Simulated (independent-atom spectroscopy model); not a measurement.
Computed as the mass-weighted sum of elemental attenuation coefficients from the Elam tables.

Problem. What fraction of a narrow beam of 5 keV photons passes 0.00088 mm of ThCo₂Ge₂ (density 9.866 g/cm³)?

Solution. The formula mass is 495.0 g/mol (xraylib weights).

```tsv
element	atoms	mass fraction	μ/ρ (cm²/g)	product
Th	1	0.4686	887.7	416.0
Co	2	0.2381	154.3	36.74
Ge	2	0.2933	247.3	72.53
```

The sum is μ/ρ = 525.3 cm²/g, so μ = 5182 cm⁻¹ and the transmission is exp(−μt) = 0.634.
